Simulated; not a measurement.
Given:

MgTiNO in space group P4/mmm (No. 123; Ti on 1a, N on 1c, Mg on 1d, O on 1b), a = b = 2.956 Å, c = 4.309 Å, α = β = γ = 90.00°.

This is the PBEsol-relaxed structure.

Problem. All from PBEsol (plane waves, PAW), unless another level is named. Predict the electronic character.

Solution. metallic (no gap).

Problem. Predict the formation energy from the elements (no fitted shifts).

Solution. -2.11 eV/atom.

Problem. Predict the density of states at the Fermi level.

Solution. 0.34 states/eV per atom (mean over ±0.08 eV).

The start of the workflow was typed in or built on a structure type; neither database checked (COD, Materials Project) lists it. Whether it is the stable phase at ambient conditions was not checked. The PBEsol relaxation kept the symmetry of its start; whether a distortion lowers the energy is not shown. The workflow began spin-polarised and lost its moments. The compound may be a true metal, but semilocal functionals without U, or a wrong spin order, can also close a gap. The references are the lowest solids computed at this level, not always the standard phases (solids in place of the gases).

Potentials: the later of the program's two PAW sets.
